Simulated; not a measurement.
NbIr3:
```xyz
4
Lattice="3.8611 0.0000 0.0000 0.0000 3.8611 0.0000 0.0000 0.0000 3.8611" Properties=species:S:1:pos:R:3 pbc="T T T"
Nb     0.0000     0.0000     0.0000
Ir     1.9305     1.9305     0.0000
Ir     0.0000     1.9305     1.9305
Ir     1.9305     0.0000     1.9305
```

Relaxed with plane-wave PAW LDA. Indices refer to the conventional cell of Pm-3m, a = 3.861 Å, b = 3.861 Å, c = 3.861 Å, α = 90.00°, β = 90.00°, γ = 90.00°.

Task: Simulate the powder diffraction pattern (Mo Kα, λ = 0.71073 Å; lines above 1 %) up to 2θ = 45°.

Result: Simulated powder pattern, Mo Kα, λ = 0.71073 Å (kinematic, ideal powder, no thermal factors, no anomalous dispersion; the 30 strongest lines at most, above 1 %, up to 2θ = 45°):

```tsv
2θ (°)	d (Å)	I/Imax (%)	hkl
10.56	3.861	5.7	(100)
14.96	2.730	5.2	(110)
18.35	2.229	100	(111)
21.21	1.931	51	(200)
23.75	1.727	3.3	(210)
26.06	1.576	2.6	(211)
30.18	1.365	37	(220)
32.06	1.287	1.8	(221)+(300)
33.84	1.221	1.2	(310)
35.55	1.164	45	(311)
37.18	1.115	13	(222)
40.29	1.032	1.4	(321)
43.20	0.965	5.9	(400)
44.60	0.936	1.0	(410)+(322)
```

The first step of the workflow began from a Materials Project structure, measured or hypothetical; the Crystallography Open Database files this formula in space group No. 221, but the cells were not matched. Whether it is the stable phase at ambient conditions was not checked. The cell was relaxed with LDA under the symmetry of its start; of distortions, only those at the zone centre were tested. The run is not spin-polarised. Spin–orbit coupling is left out wherever it is not named.

Potentials: the later of the program's two PAW sets.
